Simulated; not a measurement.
TiC2:
Space group P-3m1 (No. 164); a = b = 2.5985 Å, c = 4.1251 Å, α = β = 90.00°, γ = 120.00°

```
atom  site  symmetry       x       y       z
----  ----  --------  ------  ------  ------
Ti      1a      -3m.  0.0000  0.0000  0.0000
C       2d       3m.  0.6667  0.3333  0.4495
```

Relaxed with PBEsol.

Problem. Decompose the optical modes at the zone centre into irreducible representations, and say which are infrared and Raman allowed.

Solution. Point group -3m: Γ_opt = A1g + A2u + Eg + Eu. Infrared: A2u, Eu. Raman: A1g, Eg.

Problem. Assign frequencies (DFPT, plane-wave PAW PBEsol).

Solution. Eu 156, A2u 382, A1g 733, Eg 1096 cm⁻¹.

The start of the workflow was typed in or built on a structure type; neither database checked (COD, Materials Project) lists it. Its standing as an ambient phase is unchecked. The PBEsol relaxation kept the symmetry of its start; whether a distortion lowers the energy is not shown. The run is not spin-polarised. Its formation energy is positive at this level, so the cell may be metastable or incomplete. As this level gives no gap, phonon frequencies hold no LO–TO term and depend on the k-mesh and smearing (Fermi–Dirac, 0.1 eV here).

Potentials: the earlier of the program's two PAW sets. The files were generated under PBE; for other functionals the program regenerates the frozen cores, and for LDA and PBEsol the local potential too.
